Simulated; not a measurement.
Polymorphs of YOF

8 relaxations of YOF ended in 7 distinct structures. All values below come from PBEsol (plane waves to 420 eV, PAW, scalar-relativistic).

```csv
#,space group,Pearson,type,E − E(lowest) (eV/atom),V (Å³/atom),"gap (eV, no SOC)",runs ending here,spin order
1,R-3m,hR6,–,0.000,12.90,4.96,2,non-magnetic
2,P4/nmm,tP6,–,0.013,13.12,5.03,1,non-magnetic
3,P6₃mc,hP6,–,0.178,12.68,5.03,1,non-magnetic
4,R-3m,hR6,–,0.425,14.35,4.34,1,non-magnetic
5,P6₃/mmc,hP6,–,1.36,11.51,0.00,1,non-magnetic
6,P4/mmm,tP3,–,2.20,14.22,0.00,1,ferromagnetic
7,P6/mmm,hP6,–,2.63,15.03,0.00,1,non-magnetic
```

R-3m, hR6, non-magnetic is the lowest among the structures calculated here.

```cif
data_F6O6Y6
_chemical_formula_sum 'Y6 O6 F6'
_space_group_name_H-M_alt 'R-3m :H'
_space_group_IT_number 166
_space_group_name_Hall '-R 3 2"'
_cell_length_a 3.77420
_cell_length_b 3.77420
_cell_length_c 18.81720
_cell_angle_alpha 90.000
_cell_angle_beta 90.000
_cell_angle_gamma 120.000
loop_
_atom_site_label
_atom_site_type_symbol
_atom_site_symmetry_multiplicity
_atom_site_Wyckoff_symbol
_atom_site_fract_x
_atom_site_fract_y
_atom_site_fract_z
_atom_site_occupancy
Y1 Y 6 c 0.00000 0.00000 0.25873 1
O1 O 6 c 0.00000 0.00000 0.37847 1
F1 F 6 c 0.00000 0.00000 0.13014 1
```
(The calculation used a cell of 6 atoms; values per cell refer to that cell.)

Probably no minimum, since a slightly shaken restart fell lower: structure 4, the higher of the two R-3m entries (by 0.25 eV/atom, to P6₃mc). 1 run with a doubtful electronic state, a coarser numerical grid, an end not at rest or a source that can't be used is left out. 1 generated cell of layers, chains or molecules, poorly bound without dispersion, is left out. Each run could gain symmetry but not lose that of its start, so entries can be saddle points. From databases, or of a type measured for this composition: structure 1 (R-3m, hR6) and structure 2 (P4/nmm, tP6); the others are generated cells (placed on structure types, drawn at random, substituted or restacked) that were not matched to a known phase here. Each structure is listed in the lowest spin state found for it. Static energies at zero pressure. Spin states reached: non-magnetic, ferromagnetic; non-magnetic ones ran without spin or lost their moments; spin orders were not searched systematically. No Hubbard U is applied.
